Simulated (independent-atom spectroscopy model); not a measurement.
Calculated: angle-resolved photoelectron peak ratio of a uniform film on a substrate, with effective attenuation lengths from TPP-2M inelastic mean free paths (nominal band gaps) corrected for elastic scattering by the single-scattering albedo, Dirac-Hartree-Slater cross sections, magic-angle geometry in the dipole approximation. Angles are from the surface normal. Film AlN (3.02 g/cm³) on Al₂O₃ (3.95 g/cm³), photon energy 1486.7 eV, peaks N 1s (film) and O 1s (substrate).

Attenuation lengths: 2.31 nm for the film peak in the film, 2.07 nm for the substrate peak in the film and 2.06 nm in the substrate.

Task: The model is R = R∞·[1 − exp(−d/(L_f cos θ))]/exp(−d/(L_s cos θ)), with L_f and L_s the lengths of the film and substrate peaks in the film, and R∞ = 0.4396 the ratio of the two bulk signals. How thick is the film?

```
emission angle (°)  film/substrate ratio
                 0                 0.134
                10                 0.137
                20                 0.144
                30                 0.159
                40                 0.184
                45                 0.203
                50                 0.229
                55                 0.265
```

Result: d = 0.60 nm. At normal emission 1 − exp(−d/L_f) = 0.229 and exp(−d/L_s) = 0.749, which gives R ≈ 0.134.
